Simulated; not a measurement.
Relaxed TaAgO3 (space group R-3c):

```
TaAgO3
1.0
    2.70645     1.56257     4.57259
   -2.70645     1.56257     4.57259
    0.00000    -3.12514     4.57259
Ta O Ag
2 6 2
Cartesian
  0.00000   0.00000   6.85888
  0.00000   0.00000   0.00000
  0.40362  -1.56257   5.71573
  1.15142   1.13083   5.71573
 -1.55503   0.43174   5.71573
 -1.15142  -1.13083   8.00203
 -0.40362   1.56257   8.00203
  1.55503  -0.43174   8.00203
  0.00000   0.00000  10.28832
  0.00000   0.00000   3.42944
```

The atoms are displaced by Q × the pattern below (from a DFPT mode at Γ, largest move 1; Q in Å), at fixed cell.

| atom | x | y | z |
|---|---|---|---|
| Ta1 | 0.000 | 0.000 | 0.792 |
| Ta2 | 0.000 | 0.000 | 0.792 |
| O3 | 0.000 | 0.248 | -0.737 |
| O4 | -0.215 | -0.124 | -0.737 |
| O5 | 0.215 | -0.124 | -0.737 |
| O6 | -0.215 | -0.124 | -0.737 |
| O7 | 0.000 | 0.248 | -0.737 |
| O8 | 0.215 | -0.124 | -0.737 |
| Ag9 | 0.000 | 0.000 | -1.000 |
| Ag10 | 0.000 | 0.000 | -1.000 |

The numbers are results of LDA (plane waves to 420 eV, PAW, scalar-relativistic), not measurements. k mesh 8×8×8 (Γ-centred), Fermi-Dirac smearing 0.05 eV. The energy includes the smearing's −TS. Spin-orbit coupling is left out, though Ta is heavy. TaAgO3 is run without spin polarisation. TaAgO3 was relaxed with its symmetry unable to fall. The relaxation of TaAgO3 began in R3c and ended in this group. ΔE is measured from the undisplaced structure.

**Question.** Predict the ΔE (eV/cell) at Q (Å) = -0.140, -0.093, -0.047, 0.047, 0.140, 0.280.

**Answer.** 
```csv
Q (Å),ΔE (eV/cell)
-0.140,0.117
-0.093,0.037
-0.047,0.007
0.047,0.007
0.140,0.117
0.280,0.935
```

(A displaced cell: forces are minus the slopes of the energy, force constants its curvatures, and phonons follow from these.)
